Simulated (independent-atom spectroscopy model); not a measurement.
Simulated characterisation of SiRu₂

Density 9.775 g/cm³ (from a DFT-relaxed cell); formula mass 230 g/mol; mass fractions Si 12.2 %, Ru 87.8 %.

**Ion backscattering.** Calculated for a thin film: kinematic factor at the mean atomic weight, Rutherford cross section in the laboratory frame with L'Ecuyer screening, area = atoms × cross section. Energy loss, isotope splitting and nuclear resonances are left out, resolution is ideal, and atoms about as light as the ion give no peak.

Conditions: 2 MeV ⁴He ions, scattering angle 150°.

```
energy (keV)  assignment  relative intensity  kinematic factor  cross section (b/sr)
        1170          Si                 4.9            0.5852                 0.281
        1725          Ru               100.0            0.8625                  2.85
```

**Neutron scattering length density.** Computed from tabulated neutron scattering lengths and cross sections; absorption goes as the wavelength, and magnetic scattering is left out.

Wavelength 10 Å.

- Scattering length density: 4.65 × 10⁻⁶ Å⁻²
- Critical q: 0.0153 Å⁻¹
- Absorption coefficient: 0.752 cm⁻¹
- Incoherent coefficient: 0.0206 cm⁻¹
- N × coherent cross section (no crystal structure): 0.373 cm⁻¹
- 1/e length, absorption and incoherent: 12.9 mm
- X-ray scattering length density at Cu Kα (rₑNΣf₁, Henke): 73.8 × 10⁻⁶ Å⁻²
